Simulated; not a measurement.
In DFT-HSE06 with PAW potentials, SrRuO3 in the cubic perovskite structure (Pm-3m) relaxes to a = 3.922 Å. Sr has 12 nearest neighbours from 2.77 Å (cuboctahedral); Ru has 6 nearest neighbours from 1.96 Å (octahedral).

Electronic character: metallic (no gap). The magnetic state found is ferromagnetic. The net moment is 0.43 μB per atom.

An equation-of-state fit gives a bulk modulus of 187 GPa. Bader charges are Sr +1.65, Ru +1.90, O -1.19 e.

The workflow started from a Materials Project entry (that database holds measured and hypothetical structures alike); the Crystallography Open Database copy checked does not list it. COD files the formula under space group No. 62. Its standing as an ambient phase is unchecked. Symmetry was held in the HSE06 relaxation; its stability against distortions is not shown here. Spin order of the final state: ferromagnetic, chosen from 4 collinear starts compared on coarse meshes with r²SCAN (ties went to the first, and starts can fall back to one state), not a proven ground state. Other orbital occupations within this spin state were not tried. The hybrid run found no gap, on a coarse k-mesh. Spin–orbit coupling is left out wherever it is not named.

Potentials: the later of the program's two PAW sets.
